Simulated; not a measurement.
NdO2:
```xyz
6
Lattice="3.3123 2.0118 0.0000 -3.3123 2.0118 0.0000 -0.9043 0.0000 6.4535" Properties=species:S:1:pos:R:3 pbc="T T T"
Nd     1.2738     2.0118     4.9665
Nd    -2.1781     2.0118     1.4870
O      2.1819     2.0118     0.8963
O     -3.0862     2.0118     5.5572
O      0.1147     2.0118     2.7488
O     -1.0190     2.0118     3.7047
```
The run started spin-polarised and ended ferromagnetic.

Relaxed with r²SCAN. Special points in fractions of this cell's reciprocal vectors: Γ (0.000, 0.000, 0.000); C (0.344, 0.344, 0.000); C2 (-0.344, 0.656, 0.000); Y2 (-0.500, 0.500, 0.000); M2 (-0.500, 0.500, 0.500); D (-0.331, 0.669, 0.500); D2 (0.331, 0.331, 0.500); A (0.000, 0.000, 0.500); L2 (0.000, 0.500, 0.500); V2 (0.000, 0.500, 0.000).

Q: List the band energies nearest the valence-band maximum at these points for r²SCAN in a plane-wave PAW code.

A: In eV from the valence-band maximum; about four levels below and three above (degenerate sets whole), none deeper than 8.9 eV; points with the same levels are listed once.

```csv
k,below,above
Γ ↑,-0.30 -0.29 -0.28 -0.10,2.03 2.07 2.10
C ↑,-0.33 -0.26 -0.16 -0.11,2.05 2.06 2.11
Y2 ↑,-0.35 -0.23 -0.15 0.00,2.01 2.01 2.15 2.15
M2 ↑,-0.25 -0.21 -0.16 -0.11,1.95 2.02 2.13
D ↑,-0.31 -0.29 -0.25 -0.11,2.01 2.09 2.12
A ↑,-0.33 -0.32 -0.19 -0.18,1.89 2.02 2.08
L2 ↑,-0.30 -0.25 -0.18 -0.17,1.96 2.08 2.09
V2 ↑,-0.36 -0.27 -0.15 -0.07,2.03 2.07 2.10
Γ ↓,-2.88 -2.06 -2.06 -1.45,2.91 3.07 3.26
C ↓,-2.54 -1.79 -1.63 -1.26,3.00 3.17 3.28
Y2 ↓,-2.23 -2.02 -1.49 -1.30,2.99 3.23 3.29 3.30
M2 ↓,-2.16 -1.95 -1.28 -1.24,2.93 3.26 3.30
D ↓,-2.58 -1.85 -1.40 -1.38,2.94 3.18 3.28
A ↓,-3.13 -2.47 -2.12 -1.63,2.66 3.27 3.28
L2 ↓,-2.15 -2.05 -1.75 -1.28,2.95 3.27 3.27
V2 ↓,-2.42 -2.12 -1.92 -1.28,3.00 3.18 3.30
```

Space group C2/m. The first step of the workflow began from a Materials Project structure, measured or hypothetical; the Crystallography Open Database copy checked does not list it. Whether it is the stable phase at ambient conditions was not checked. The cell was relaxed with r²SCAN under the symmetry of its start; whether a distortion lowers the energy is not shown. Spin order of the final state: ferromagnetic, the only order run, not a proven ground state. Caveat: open 4f shells can settle in a state that is not the lowest. Other orbital occupations within this spin state were not tried. No Hubbard U is applied. Scalar-relativistic: spin–orbit coupling is off unless named, which matters more the heavier the elements.

Potentials: the later of the program's two PAW sets.
